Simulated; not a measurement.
**How far is this Nb3CdB from the hull?**

Method: DFT PBE, scalar-relativistic, plane waves, PAW. Settings: cutoff 420 eV, Γ-centred meshes spaced at most about 0.3 Å⁻¹, and about 0.25 Å⁻¹ or finer for metals (2π included), Gaussian smearing. No spin polarisation.

Energies over the elements count from the elements' standard structures at the same level, with no fitted energy shifts.

These are static total energies at zero pressure.

The competitors are the elements and 7 reference phases of this chemical system (from databases or known types: Nb2B3, Nb3B2, Nb3B4, Nb5B6, NbB, NbB2, NbCd3), relaxed at the same level; other known phases may be missing.

The candidate was reached from: KAgF3 type (Pm-3m).

```cif
data_structure
_symmetry_space_group_name_H-M 'Pm-3m'
_symmetry_Int_Tables_number 221
_cell_length_a 4.4033
_cell_length_b 4.4033
_cell_length_c 4.4033
_cell_angle_alpha 90.000
_cell_angle_beta 90.000
_cell_angle_gamma 90.000
_cell_volume 85.38
loop_
_atom_site_label
_atom_site_type_symbol
_atom_site_symmetry_multiplicity
_atom_site_Wyckoff_symbol
_atom_site_fract_x
_atom_site_fract_y
_atom_site_fract_z
_atom_site_occupancy
Nb1 Nb 3 d 0.00000 0.00000 0.50000 1
Cd1 Cd 1 b 0.50000 0.50000 0.50000 1
B1 B 1 a 0.00000 0.00000 0.00000 1
```

**Question.** Is it stable, and against what?

**Answer.** Not stable. Its formation energy is -0.004 eV/atom. The lowest competing mixture at this composition is this:

```tsv
phase	space group	source	share of atoms	ΔE_f (eV/atom)
Nb	-	element	0.3000	0.000
Cd	-	element	0.2000	-0.0060
Nb3B2	P4/mbm (No. 127)	Materials Project	0.5000	-0.659
```

The lowest database cell of Cd (-0.0060) lies slightly below the reference, hence the non-zero entry.

The mixture lies at -0.331 eV/atom, and the candidate lies 0.33 eV/atom above it. The candidate matches no cell in the subsets of the Crystallography Open Database and the Materials Project at hand. The margin is far too high for a likely synthesis. It has the antiperovskite type.
